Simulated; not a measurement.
Consider the following.

SnO:
```xyz
4
Lattice="3.2922 0.0000 0.0000 0.0000 5.6778 0.0000 0.0000 0.0000 3.7064" Properties=species:S:1:pos:R:3 pbc="T T T"
Sn     0.0000     1.3395     1.9818
Sn     1.6461     4.3383     0.1286
O      0.0000     5.0082     2.6511
O      1.6461     0.6696     0.7980
```

This is the LDA-relaxed structure. Tensor components refer to the Cartesian frame of this cell.

**Question.** All from LDA in a plane-wave PAW code, unless another level is named. Estimate the electronic dielectric constant ε∞ (DFPT).

**Answer.** 8.80 (xx), 7.33 (yy), 7.17 (zz).

**Question.** And the Born charges (a third of the trace)?

**Answer.** Sn +2.90, O -2.90 e.

**Question.** Predict the static dielectric constant ε0 (ions relaxed, cell fixed).

**Answer.** 18.0 (xx), 12.6 (yy), 17.2 (zz).

Space group Pmn2_1. The first step of the workflow began from a Materials Project structure, measured or hypothetical; the Crystallography Open Database copy checked does not list it. It is not the phase usual at ambient conditions (space group No. 129). The cell was relaxed with LDA under the symmetry of its start; phonons on a q-mesh show no instability. A crystal of weakly bound layers computed without a dispersion correction: the cell and the soft elastic constants depend strongly on that. Spin–orbit coupling is left out wherever it is not named.

Potentials: the later of the program's two PAW sets.
